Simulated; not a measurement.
LaLuO3 (cubic perovskite, Pm-3m), DFT-PBEsol with PAW potentials, all energies at zero smearing, with the estimated change up to a 700 eV cutoff added, with one set of potentials and settings (totals compare only within such a set). Cell of 5 atoms (1 La, 1 Lu, 3 O): -22464.215 eV.

```tsv
element	reference phase	E (eV/atom)
La	P6_3/mmc, 4 atoms in the cell	-6161.4715
Lu	P6_3/mmc, 2 atoms in the cell	-14612.1048
O	C2/m, 4 atoms in the cell, spin-polarised	-558.3609
```

Formation energy per atom, worked out: (-22464.215 − 1×(-6161.4715) − 1×(-14612.1048) − 3×(-558.3609))/5 = -3.111 eV/atom (-300 kJ per mol of atoms), at 0 K, without zero-point energy or fitted corrections.

A made-up cell: these elements were put on the sites of a structure type; neither database checked (COD, Materials Project) lists it. Its standing as an ambient phase is unchecked. The PBEsol relaxation kept the symmetry of its start. At this level the phase is dynamically unstable (imaginary phonons). The references are the lowest solids computed at this level, not always the standard phases (solids in place of the gases). Scalar-relativistic: spin–orbit coupling is off unless named, which matters more the heavier the elements.

Potentials: the earlier of the program's two PAW sets. The files were generated under PBE; for other functionals the program regenerates the frozen cores, and for LDA and PBEsol the local potential too.
